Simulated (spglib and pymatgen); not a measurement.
An unreduced description of a crystal follows.

```yaml
crystal:
  lattice:
    - [4.75759, -2.02728, 5.01816]
    - [6.10508, 2.02728, 0.00000]
    - [-6.10508, 2.02728, 0.00000]
  atoms:
    - { symbol: Ni, position: [0.15657, 0.07121, 0.03713] }
    - { symbol: Ni, position: [0.82013, 0.85537, 0.91653] }
    - { symbol: Ni, position: [0.49301, 0.28705, 0.15773] }
    - { symbol: Sn, position: [0.34401, 0.89909, 0.39669] }
    - { symbol: Sn, position: [0.84300, 0.49856, 0.29621] }
    - { symbol: Sn, position: [0.47014, 0.64386, 0.77805] }
    - { symbol: Sn, position: [0.96913, 0.24333, 0.67757] }
```

Task: Find the space group, the conventional cell and the occupied Wyckoff positions.

Result: Monoclinic, point group 2/m, Pearson symbol mS14; the primitive cell holds 7 atoms. Sites, in one of the equivalent choices of origin:

Space group C2/m (No. 12); a = 12.2102 Å, b = 4.0546 Å, c = 5.1959 Å, α = γ = 90.00°, β = 105.03°

```csv
atom,site,symmetry,x,y,z
Ni,2a,2/m,0.0000,0.0000,0.0000
Ni,4i,m,0.2158,0.0000,0.3364
Sn,4i,m,0.0726,0.5000,0.3136
Sn,4i,m,0.1721,0.0000,0.8126
```

The structure is the DFT-relaxed one (GGA, GGA+U or r2SCAN) of Materials Project entry mp-20174. Analysis: spglib and pymatgen, 0.01 Å.
